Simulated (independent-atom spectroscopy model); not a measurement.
**Ba₃CaTa₂O₉: microprobe k-ratios**

Material: Ba₃CaTa₂O₉, density 6.988 g/cm³ (from a DFT-relaxed cell). Simulated microprobe data: single-scattering Monte Carlo (8000 tracks, Dirac elastic cross sections, Joy-Luo stopping), k-ratios against notional pure-element standards, absorption on the way out, no fluorescence or Coster-Kronig feeding. H to Be give no line. Absorption of lines under 1 keV comes from tables that are poor there, so their k-ratios are uncertain by tens of per cent; lines near an edge of the matrix are ill-defined too.

Beam 10 keV at normal incidence, take-off angle 40°.

```csv
line,mass share (%),k-ratio,k / mass fraction,escaping fraction,mean depth (nm)
Ba Lα,43.0,0.386,0.90,0.96,95
Ca Kα,4.2,0.0502,1.20,0.93,110
Ta Mα,37.8,0.296,0.78,0.76,130
O Kα,15.0,0.122,0.81,0.47,140
```

Run: 1.4 s of CPU time on 1 thread of Intel(R) Xeon(R) Processor @ 2.60GHz (shared host), peak memory 0.87 GiB. The time includes the standards where they had not yet been cached.
